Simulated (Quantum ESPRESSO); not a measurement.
Field gradients of CsICl$_{2}$ from PBE PAW (JTH datasets; density from pw.x of a modified build of Quantum ESPRESSO, gradients reconstructed from it by a script). The input of pw.x:

```
&CONTROL
  calculation = 'scf'
  prefix = 'x'
  pseudo_dir = './pseudo'
  outdir = './out'
  tprnfor = .true.
/
&SYSTEM
  ibrav = 0
  nat = 4
  ntyp = 3
  ecutwfc = 50
  ecutrho = 200
  occupations = 'fixed'
  nbnd = 19
/
&ELECTRONS
  conv_thr = 1e-11
/
ATOMIC_SPECIES
Cs 132.905 Cs.GGA_PBE-JTH.UPF
I 126.904 I.GGA_PBE-JTH.UPF
Cl 35.450 Cl.GGA_PBE-JTH.UPF
CELL_PARAMETERS angstrom
    3.151887651976     1.819743184324     4.228780260000
   -3.151887651976     1.819743184324     4.228780260000
    0.000000000000    -3.639486368647     4.228780260000
ATOMIC_POSITIONS crystal
Cs     0.000000000000     0.000000000000     0.000000000000
I      0.500000000000     0.500000000000     0.500000000000
Cl     0.702794292300     0.702794292300     0.702794292300
Cl     0.297205707700     0.297205707700     0.297205707700
K_POINTS automatic
5 5 5 0 0 0
```
The cell was made here from a computed Materials Project entry: strained by +2 % along the unique axis and by -1 % across it, atoms relaxed (PBE without dispersion, pw.x of Quantum ESPRESSO, symmetry kept). The parent is CsICl2 in R-3m; whether this form has been observed was not checked. Stability against distortions was not tested.

Vzz is the sum of three terms, each taken along its main axis: the smooth valence density, the ions (nucleus and frozen core) with the augmentation charges of all other spheres, and the all-electron minus smooth density in the atom's own sphere. The split hangs on the datasets.  Cores are frozen. Against all-electron runs on small test molecules, this scheme's |Vzz| missed by −3 to −9 % on Cl. Cs, I had no test against all-electron runs. Spin–orbit coupling is left out, a limit on Cs, I.

```tsv
site	smooth valence density	ions and other spheres	own sphere	Vzz (a.u.)
Cs (atom 1)	0.043	-0.042	(withheld)	(withheld)
I (atom 2)	-0.030	0.213	(withheld)	(withheld)
Cl (atoms 3, 4)	0.113	0.064	(withheld)	(withheld)
```

Problem. Some entries are withheld; supply them.

Solution. 
- Cs (atom 1), own sphere: 0.443
- Cs (atom 1), Vzz (a.u.): 0.444
- I (atom 2), own sphere: 17.439
- I (atom 2), Vzz (a.u.): 17.622
- Cl (atoms 3, 4), own sphere: 2.102
- Cl (atoms 3, 4), Vzz (a.u.): 2.280
